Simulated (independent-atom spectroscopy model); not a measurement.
## X-ray reflectivity of B₄C / BN / Si

Calculated: specular X-ray reflectivity by Parratt recursion with Névot-Croce roughness and Henke factors; no beam divergence or background; θ is the grazing angle of incidence, not 2θ. Photon energy 6930.3 eV; layers from the top.

| layer | density (g/cm³) | thickness (nm) | roughness of its top (nm) |
| --- | --- | --- | --- |
| B₄C | 2.45 | 7.56 | 0.42 |
| BN | 1.88 | 34.8 | 0.45 |
| Si | 2.33 | substrate | 0.57 |

```
θ (°)  log₁₀ R
 0.08     0.00
 0.11     0.00
 0.14     0.00
 0.17     0.00
  0.2     0.00
 0.23    -0.01
 0.26    -0.17
 0.29    -1.36
 0.32    -0.98
 0.35    -1.18
 0.38    -1.71
 0.41    -1.59
 0.44    -1.64
 0.47    -2.05
  0.5    -2.28
 0.53    -2.15
 0.56    -2.33
 0.59    -2.84
 0.62    -2.84
 0.65    -2.72
 0.68    -3.02
 0.71    -3.50
 0.74    -3.17
 0.77    -3.11
  0.8    -3.44
 0.83    -3.55
 0.86    -3.24
 0.89    -3.25
 0.92    -3.52
 0.95    -3.56
 0.98    -3.36
 1.01    -3.40
 1.04    -3.66
 1.07    -3.75
  1.1    -3.60
 1.13    -3.65
 1.16    -3.95
 1.19    -4.10
 1.22    -3.95
 1.25    -4.01
 1.28    -4.37
 1.31    -4.52
 1.34    -4.30
 1.37    -4.37
  1.4    -4.73
 1.43    -4.67
 1.46    -4.43
 1.49    -4.49
 1.52    -4.73
 1.55    -4.63
```

The reflectivity stays below one half from 0.29° on. Away from its ends the grid shows 12 minima deeper than 0.02 in log₁₀ R, and log₁₀ R is -4.6 at 1.55°.
